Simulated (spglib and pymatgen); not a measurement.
## MgF₂: one structure

```cif
data_F8Mg4
_chemical_formula_sum 'Mg4 F8'
_space_group_name_H-M_alt 'Pa-3'
_space_group_IT_number 205
_space_group_name_Hall '-P 2ac 2ab 3'
_cell_length_a 5.01234
_cell_length_b 5.01234
_cell_length_c 5.01234
_cell_angle_alpha 90.000
_cell_angle_beta 90.000
_cell_angle_gamma 90.000
loop_
_atom_site_label
_atom_site_type_symbol
_atom_site_symmetry_multiplicity
_atom_site_Wyckoff_symbol
_atom_site_fract_x
_atom_site_fract_y
_atom_site_fract_z
_atom_site_occupancy
Mg1 Mg 4 a 0.00000 0.00000 0.00000 1
F1 F 8 c 0.33993 0.33993 0.33993 1
```

Compute the powder pattern for Ag Kα radiation (λ = 0.560885 Å).

Simulated powder pattern, Ag Kα, λ = 0.560885 Å (kinematic, ideal powder, no thermal factors, no anomalous dispersion; the 30 strongest lines at most, above 1 %, up to 2θ = 30°):

| 2θ (°) | d (Å) | I/Imax (%) | hkl |
|---|---|---|---|
| 11.12 | 2.894 | 58 | (111) |
| 12.85 | 2.506 | 6.1 | (200) |
| 14.37 | 2.242 | 100 | (210) |
| 15.75 | 2.046 | 42 | (211) |
| 18.21 | 1.772 | 61 | (220) |
| 19.33 | 1.671 | 13 | (221) |
| 21.39 | 1.511 | 89 | (311) |
| 22.35 | 1.447 | 11 | (222) |
| 24.17 | 1.340 | 28 | (312)+(321) |
| 26.68 | 1.216 | 6.8 | (410)+(322) |
| 27.46 | 1.181 | 3.4 | (411) |
| 28.23 | 1.150 | 2.5 | (331) |
| 28.98 | 1.121 | 28 | (420)+(402) |
| 29.71 | 1.094 | 6.1 | (421)+(412) |

Structure: Materials Project mp-1746, relaxed with DFT. (spglib and pymatgen; tolerance 0.01 Å.)
